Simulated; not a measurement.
PaGe₂ in the MoSi2-type structure

Computed with an electronic-structure code (plane waves, PAW, 420 eV cutoff): LDA, scalar-relativistic, collinear spin, Γ-centred 12×12×12 mesh, 0.05 eV Gaussian smearing; PAW files: the program's generated set soft_2.

```
Pa Ge
1.0
    -1.99453    1.99453    3.97599
     1.99453   -1.99453    3.97599
     1.99453    1.99453   -3.97599
Pa Ge
1 2
Direct
  0.00000 0.00000 0.00000
  0.35256 0.35256 0.00000
  0.64744 0.64744 0.00000
```

The structure was built from a prototype; whether the compound forms in it isn't claimed.

Magnetic state: non-magnetic, site spin moments none.

Q: Which orbitals carry the states at the Fermi level, and how many states are there?

A: Within 0.1 eV of it: Pa 5f 59 %, Ge 4p 23 %, Pa 6d 16 % (shares among the projected shells). The density of states at the Fermi level is about 4 states/eV per cell, averaged over 0.3 eV.

Density of states (tetrahedra, averaged over 0.3 eV; states/eV per cell of 3 atoms; energy in eV from the Fermi level; projections on Löwdin-orthogonalised atomic orbitals, summed over sites):

```csv
E,total,Pa 5f up,Pa 5f down,Ge 4p,Pa 6d up,Pa 6d down
-6.70,0.9,0.0,0.0,0.1,0.1,0.1
-6.40,0.7,0.0,0.0,0.1,0.1,0.1
-6.10,0.5,0.0,0.0,0.1,0.0,0.0
-5.80,0.2,0.0,0.0,0.0,0.0,0.0
-5.50,0.1,0.0,0.0,0.0,0.0,0.0
-5.20,0.0,0.0,0.0,0.0,0.0,0.0
-4.90,0.0,0.0,0.0,0.0,0.0,0.0
-4.60,0.2,0.0,0.0,0.1,0.0,0.0
-4.30,0.7,0.0,0.0,0.4,0.1,0.1
-4.00,1.0,0.0,0.0,0.6,0.1,0.1
-3.70,1.3,0.0,0.0,0.7,0.2,0.2
-3.40,1.8,0.0,0.0,1.0,0.2,0.2
-3.10,1.9,0.1,0.1,1.1,0.2,0.2
-2.80,2.0,0.1,0.1,1.0,0.3,0.3
-2.50,1.9,0.1,0.1,1.0,0.3,0.3
-2.20,2.4,0.1,0.1,1.2,0.4,0.4
-1.90,2.7,0.1,0.1,1.4,0.4,0.4
-1.60,2.4,0.2,0.2,1.3,0.3,0.3
-1.30,1.7,0.2,0.2,0.8,0.2,0.2
-1.00,1.8,0.2,0.2,0.7,0.3,0.3
-0.70,2.3,0.3,0.3,0.8,0.4,0.4
-0.40,2.5,0.5,0.5,0.7,0.3,0.3
-0.10,4.2,1.2,1.2,1.1,0.3,0.3
0.20,3.9,1.2,1.2,0.6,0.3,0.3
0.50,5.7,2.4,2.4,0.3,0.3,0.3
0.80,8.7,3.8,3.8,0.4,0.3,0.3
1.10,15.4,7.1,7.1,0.4,0.4,0.4
1.40,5.5,2.1,2.1,0.4,0.5,0.5
1.70,4.5,1.4,1.4,0.6,0.4,0.4
2.00,2.7,0.6,0.6,0.5,0.4,0.4
2.30,2.0,0.3,0.3,0.5,0.4,0.4
2.60,1.2,0.1,0.1,0.3,0.3,0.3
2.90,1.1,0.2,0.2,0.3,0.2,0.2
3.20,2.2,0.2,0.2,0.5,0.4,0.4
3.50,2.1,0.2,0.2,0.5,0.4,0.4
3.80,2.0,0.1,0.1,0.6,0.4,0.4
4.10,1.9,0.1,0.1,0.5,0.4,0.4
```

With 41 valence electrons in the calculation's cell and no magnetic order, the bands, two electrons each, can't all be full or empty: band theory demands a metal. (Only strong correlation, outside this picture, could make a Mott insulator of it.)

Scalar-relativistic only: spin–orbit splittings of the heavy atoms' levels are missing. The run wasn't fully tested for a lower electronic state. The starting moments died out; a magnetic state reached from other starts isn't excluded.

The run behind this (3 atoms in its input, 2 SCF iterations) took 59 s of wall time on 4 threads (processor not recorded). Command: `dft run input.yaml --threads 4 --pin off --max-ram 4096MiB --backend cpu --events-out ev --progress --plain --runs-dir out`. The program was a development build.
